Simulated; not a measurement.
Fields on a plane of ScCuS2 (space group P3m1)

```yaml
crystal:
  lattice:
    - [3.69934, 0.00000, 0.00000]
    - [-1.84967, 3.20372, 0.00000]
    - [0.00000, 0.00000, 5.90894]
  atoms:
    - { symbol: Sc, position: [0.00000, 0.00000, 0.00458] }
    - { symbol: Cu, position: [0.33333, 0.66667, 0.39672] }
    - { symbol: S, position: [0.66667, 0.33333, 0.26486] }
    - { symbol: S, position: [0.33333, 0.66667, 0.77663] }
```

The slice is a (-1 1 0 2) plane (indices of the conventional cell) through the point (0.667, 0.333, 0.265) (fractional), spanned by u = [110] and v = [1 -1 1] in vectors of this cell: u (3.70 Å) and v (8.72 Å, at 90° to u). It covers one period; positions are fractions (u, v).

Atoms on it: Cu at (0.50, 0.15), 0.2 Å off the plane; S at (0.00, 0.00). Other atoms lie within 1 Å of the plane.

These are PBEsol (plane waves to 420 eV, PAW, scalar-relativistic) values and carry that method's errors. k mesh 10×10×6. Near the nuclei the fields are pseudised (PAW); where an atom keeps semicore shells as valence, they peak there. ScCuS2 is run without spin polarisation. ScCuS2 was relaxed with its symmetry unable to fall.

```
|xxx =+++= xx|
|xxx ::.:: xx|
|  ..     .. |
|==-  xxx  -=|
|*+: xxxxx :+|
|*+: xxxxx :+|
|**- xxxxx -*|
|++=  xxx  =+|
|  --.   .-- |
|xx =+=-=+= x|
|xx =*###*= x|
|xx =#%%%#= x|
|x .*%@@@%*. |
|:-*%@@@@@%*-|
|*#%@@@@@@@%#|
|%%@@@@@@@@@%|
|@@@@@@@@@@@@|
|@@@@@@%@@@@@|
|@@@@%%#%%@@@|
|@@@%#+=+#%@@|
|@@%*: x :*%@|
|@%#-xxxxx-#%|
|%#* xxxxx *#|
|++= xxxxx =+|
|  . xxxxx . |
|xxx  xxx  xx|
|xxx :. .: xx|
|xxx -+++- xx|
```
Scale: ten equal steps from 1.00 (start of ' ') to 9.99 (end of '@'), in the order ' .:-=+*#%@'. Values: electrostatic potential energy of an electron, from the cell's mean, in eV. The map has 12 points along u (one character each, u = 0 at the left) and 28 along v (v = 0 in the bottom row). Points within 0.9 Å of a nucleus are blanked (x), as the pseudised field means little there. Values under 1 eV are set to 1. The zero, the cell's mean, hangs on the PAW cores.

```tsv
v \ u	0.00	0.17	0.33	0.50	0.67	0.83
0.93	0.77	0.83	0.33	0.05	0.33	0.83
0.86	0.65	0.35	0.28	0.70	0.28	0.35
0.79	0.14	0.05	0.66	0.63	0.66	0.05
0.71	0.61	0.41	0.15	0.61	0.15	0.41
0.64	0.78	0.82	0.37	0.04	0.37	0.82
0.57	0.87	0.86	0.54	0.06	0.54	0.86
0.50	0.85	0.73	0.17	0.03	0.17	0.73
0.43	0.30	0.12	0.05	0.07	0.05	0.12
0.36	0.02	0.04	0.15	0.24	0.15	0.04
0.29	0.02	0.08	0.18	0.18	0.18	0.08
0.21	0.07	0.14	0.19	0.28	0.19	0.14
0.14	0.60	0.27	0.23	x	0.23	0.27
0.07	0.78	0.83	0.16	0.21	0.16	0.83
0.00	x	0.76	0.54	0.19	0.54	0.76
```

Values: electron localisation function (ELF). Points within 0.4 Å of a nucleus are blanked (x), as the pseudised field means little there.
